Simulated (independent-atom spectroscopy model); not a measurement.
# Bi₈Te₉: neutron scattering length density

Material: Bi₈Te₉, density 7.712 g/cm³ (from a DFT-relaxed cell). Computed from tabulated neutron scattering lengths and cross sections; absorption goes as the wavelength, and magnetic scattering is left out.

Wavelength 4 Å.

```
Scattering length density                                : 1.97 × 10⁻⁶ Å⁻²
Critical q                                               : 0.00994 Å⁻¹
Absorption coefficient                                   : 0.156 cm⁻¹
Incoherent coefficient                                   : 0.00144 cm⁻¹
N × coherent cross section (no crystal structure)        : 0.183 cm⁻¹
1/e length, absorption and incoherent                    : 63.5 mm
X-ray scattering length density at Cu Kα (rₑNΣf₁, Henke) : 51.1 × 10⁻⁶ Å⁻²
```
